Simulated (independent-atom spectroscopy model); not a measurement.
# Ion backscattering of Ce₃Ni₁₃B₂

Material: Ce₃Ni₁₃B₂, density 8.777 g/cm³ (from a DFT-relaxed cell). Simulated ion backscattering from a thin film (Rutherford cross sections with L'Ecuyer screening, mean atomic weights, no energy loss or resonances); ideal resolution, and atoms about as light as the ion give no peak.

Input settings:

```yaml
task: "rbs"
elements: ["Ce", "Ni", "B"]
counts: [3, 13, 2]
density: 8.777   # g/cm^3
ion: "He"
ion_energy: 2.0   # MeV
scattering_angle: 170   # deg
```

Conditions: 2 MeV ⁴He ions, scattering angle 170°.

| energy (keV) | assignment | relative intensity | kinematic factor | cross section (b/sr) |
| --- | --- | --- | --- | --- |
| 427 | B | 0.37 | 0.2136 | 0.0246 |
| 1525 | Ni | 100.0 | 0.7625 | 1.02 |
| 1786 | Ce | 99.1 | 0.8928 | 4.37 |
